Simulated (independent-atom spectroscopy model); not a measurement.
## Electron backscattering and penetration of CeSi₂Ni₂

Material: CeSi₂Ni₂, density 6.726 g/cm³ (from a cell in the Crystallography Open Database). Simulated by single-scattering Monte Carlo in a thick homogeneous target (6000 tracks per energy, so values carry statistical noise): Dirac partial-wave elastic cross sections of free atoms and continuous slowing down by the Joy-Luo formula, without straggling or secondary electrons. Tracks are followed down to 3 % of the beam energy or 100 eV, whichever is larger.

Beam tilt 0° from the normal.

```
beam (keV)  backscatter coefficient  mean exit energy / beam energy  depth holding 99 % of tracks (nm)  median deposition depth (nm)  radius holding 90 % of exits (nm)
         3                     0.32                            0.69                                 69                            21                                 34
        25                     0.34                            0.71                               2000                           600                               1100
        30                     0.35                            0.70                               2600                           800                               1600
```

Run: 1.8 s of CPU time on 1 thread of Intel(R) Xeon(R) Processor @ 2.60GHz (shared host), peak memory 0.87 GiB.
